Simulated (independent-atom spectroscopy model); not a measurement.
YNi₃Se₂ClO₈: electron backscattering and penetration

Material: YNi₃Se₂ClO₈, density 4.401 g/cm³ (from a DFT-relaxed cell). Monte Carlo simulation with 6000 electron tracks, free-atom Dirac elastic cross sections and the Joy-Luo stopping power; no straggling, secondaries or channelling.

Input settings:

```yaml
task: "sem"
elements: ["Y", "Ni", "Se", "Cl", "O"]
counts: [1, 3, 2, 1, 8]
density: 4.401   # g/cm^3
beam_energy: [2, 10, 25]   # keV
tilt: 0   # deg
```

Beam tilt 0° from the normal.

```
beam (keV)  backscatter coefficient  mean exit energy / beam energy  depth holding 99 % of tracks (nm)  median deposition depth (nm)  radius holding 90 % of exits (nm)
         2                     0.26                            0.67                                 53                            17                                 26
        10                     0.26                            0.67                                640                           210                                370
        25                     0.26                            0.67                               3000                           970                               1800
```

Run: 0.87 s of CPU time on 1 thread of Intel(R) Xeon(R) Processor @ 2.60GHz (shared host), peak memory 0.87 GiB.
